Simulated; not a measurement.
## ScAl₃ and its competing phases

Computed with DFT PBE, scalar-relativistic, plane waves, PAW. Settings: cutoff 420 eV, Γ-centred meshes spaced at most about 0.3 Å⁻¹, and about 0.25 Å⁻¹ or finer for metals (2π included), Gaussian smearing. No spin polarisation.

The zero of energy is the elements' standard structures at the same level; no fitted shifts are applied.

These are static total energies at zero pressure.

The competitors are the elements and 5 reference phases of this chemical system (from databases or known types: Sc2Al, Sc3Al, ScAl, ScAl2, ScAl3), relaxed at the same level; other known phases may be missing.

The candidate was reached from: Sc and Al ordered on fcc sites.

Space group R-3m:H (No. 166). a = 3.055 Å, b = 3.055 Å, c = 27.805 Å, α = 90.00°, β = 90.00°, γ = 120.00°
```tsv
atom	site	symmetry	x	y	z
Sc	3a	-3m	0.0000	0.0000	0.0000
Al	6c	3m	0.6667	0.3333	0.0871
Al	3b	-3m	0.3333	0.6667	0.1667
```

**Question.** Is it stable, and against what?

**Answer.** Not the lowest form: another structure of the same formula lies lower. Its formation energy is -0.086 eV/atom. The lowest competing phase at this composition is this:

```tsv
phase	space group	source	share of atoms	ΔE_f (eV/atom)
ScAl3	Pm-3m (No. 221)	Materials Project	1.0000	-0.453
```

The candidate lies 0.37 eV/atom above this phase. The candidate matches no cell in the subsets of the Crystallography Open Database and the Materials Project at hand. The margin is far too high for a likely synthesis.
